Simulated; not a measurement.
LuNi$_{4}$Sn in space group F-43m (No. 216; Lu on 4a, Sn on 4c, Ni on 16e) at seven volumes, r²SCAN (plane waves, PAW), atoms relaxed at each in a fixed cubic cell. One row is withheld.

| V (Å³/atom) | P (GPa) |
|---|---|
| 12.604 | 18.62 |
| 13.019 | 11.32 |
| 13.435 | 5.17 |
| 13.850 | -0.01 |
| 14.266 | -4.37 |
| 14.681 | -8.05 |
| 15.097 | ? |

Problem. Fit the shown pressures and predict the withheld one.

Solution. Third-order Birch–Murnaghan: P = (3/2)B₀(x^(7/2) − x^(5/2))[1 + (3/4)(B′ − 4)(x − 1)] with x = (V₀/V)^(2/3). Least squares on the six rows gives V₀ = 13.850 Å³/atom, B₀ = 158.3 GPa, B′ = 4.69. At V = 15.097, x = 0.9441 and P = -11.16 GPa. The run itself gave -11.14 GPa.

The workflow started from an entry of the Crystallography Open Database (COD). Its standing as an ambient phase is unchecked. The r²SCAN relaxation kept the symmetry of its start; whether a distortion lowers the energy is not shown. The workflow began spin-polarised and lost its moments. Spin–orbit coupling is left out wherever it is not named.

Potentials: the later of the program's two PAW sets.
